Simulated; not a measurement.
An input:

Input:
```yaml
crystal:
  lattice:
    - [2.6784770204, -6.3346516699, 0.0]
    - [2.6784770204, 6.3346516699, 0.0]
    - [0.0, 0.0, 4.7109206442]
  atoms:
    - { symbol: Ba, position: [0.1346970523, 0.8653029477, 0.25] }
    - { symbol: Ba, position: [0.8653029477, 0.1346970523, 0.75] }
    - { symbol: Sn, position: [0.4277088886, 0.5722911114, 0.25] }
    - { symbol: Sn, position: [0.5722911114, 0.4277088886, 0.75] }
kpoints:
  mp_grid: { grid: [8, 8, 9] }
hamiltonian:
  xc: r2scan
  pseudopotentials: { kind: paw }
scf:
  occupations: { method: gaussian, width: 0.1 }
relax:
  f_tol: 0.01
  max_steps: 60
  cell: { stress_tol: 0.004 }
output: { eigenvalues: true }
```

Task: How many symmetry operations and irreducible k-points will the run report?

Result: 8 operations, 105 of 576 k-points.

Task: With a cutoff of 500 eV, how many plane waves at Γ?

Result: 4071.

It took very roughly 5 core-minutes on shared server cores.

Space group Cmcm. The first step of the workflow began from a Materials Project structure, measured or hypothetical; the Crystallography Open Database files this formula in space group No. 63, but the cells were not matched. Its standing as an ambient phase is unchecked. The r²SCAN relaxation kept the symmetry of its start; its stability against distortions is not shown here. Scalar-relativistic: spin–orbit coupling is off unless named, which matters more the heavier the elements.

Potentials: the later of the program's two PAW sets.

The program is a plane-wave DFT code.
